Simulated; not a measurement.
The relaxed structure here is a generated cell of NiGe: the first start was made by placing the elements on the sites of a structure type, and the end was not matched to a known phase here, so it may be hypothetical.

A relaxed structure of NiGe. The numbers are results of r2SCAN (plane waves to 500 eV, PAW, scalar-relativistic), not measurements.

```xyz
12
Lattice="2.8522 0.0000 0.0000 -1.4261 2.4700 0.0000 0.0000 0.0000 24.2675" Properties=species:S:1:pos:R:3 pbc="T T T"
Ge     0.0000     0.0000    11.7764
Ge     0.0000     0.0000    23.9102
Ge     1.4261     0.8233     7.7325
Ge     0.0000     1.6467    19.8663
Ge     1.4261     0.8233    15.8212
Ge     0.0000     1.6467     3.6874
Ni     0.0000     0.0000     9.4475
Ni     0.0000     0.0000    21.5813
Ni     1.4261     0.8233     5.3998
Ni     0.0000     1.6467    17.5336
Ni     1.4261     0.8233    13.4933
Ni     0.0000     1.6467     1.3595
```

**Question.** Determine the symmetry and give the standard cell with its independent sites.

**Answer.** Space group P6₃mc (No. 186); a = b = 2.8522 Å, c = 24.2675 Å, α = β = 90.00°, γ = 120.00°

```json
[
 {"atom": "Ge", "site": "2a", "symmetry": "3m.", "x": "0.0000", "y": "0.0000", "z": "0.4853"},
 {"atom": "Ge", "site": "2b", "symmetry": "3m.", "x": "0.6667", "y": "0.3333", "z": "0.3186"},
 {"atom": "Ge", "site": "2b", "symmetry": "3m.", "x": "0.3333", "y": "0.6667", "z": "0.1519"},
 {"atom": "Ni", "site": "2a", "symmetry": "3m.", "x": "0.0000", "y": "0.0000", "z": "0.3893"},
 {"atom": "Ni", "site": "2b", "symmetry": "3m.", "x": "0.6667", "y": "0.3333", "z": "0.2225"},
 {"atom": "Ni", "site": "2b", "symmetry": "3m.", "x": "0.3333", "y": "0.6667", "z": "0.0560"}
]
```

**Question.** Give the shortest distances between elements (the closest pairs, up to four, under 3.6 Å).

**Answer.** Ge–Ni 2.33 Å; Ge–Ge 2.85 Å; Ni–Ni 2.85 Å.

The volume per atom is 14.25 Å³, the density is 7.65 g/cm³ and the band gap is zero (metallic). The density of states at the Fermi level is about 0.48 states/eV/atom (0.05 eV Fermi–Dirac broadening, 15×15×2 k-mesh) and the magnetic moment comes out as zero (the starting moments vanished).

No spin polarisation in the result: the starting moments vanished. A magnetic state may lie lower.

The run could not lose the symmetry of its start, so the end can be a saddle point.
